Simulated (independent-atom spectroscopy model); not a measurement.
**Electron backscattering and penetration of CaFe₂As₂**

Material: CaFe₂As₂, density 5.629 g/cm³ (from a DFT-relaxed cell). Monte Carlo simulation with 6000 electron tracks, free-atom Dirac elastic cross sections and the Joy-Luo stopping power; no straggling, secondaries or channelling.

Beam tilt 45° from the normal.

```
beam (keV)  backscatter coefficient  mean exit energy / beam energy  depth holding 99 % of tracks (nm)  median deposition depth (nm)  radius holding 90 % of exits (nm)
         5                     0.39                            0.72                                160                            43                                 95
        10                     0.40                            0.73                                480                           140                                300
        30                     0.41                            0.74                               3000                           880                               1900
```

Run: 1.4 s of CPU time on 1 thread of Intel(R) Xeon(R) Processor @ 2.60GHz (shared host), peak memory 0.87 GiB.
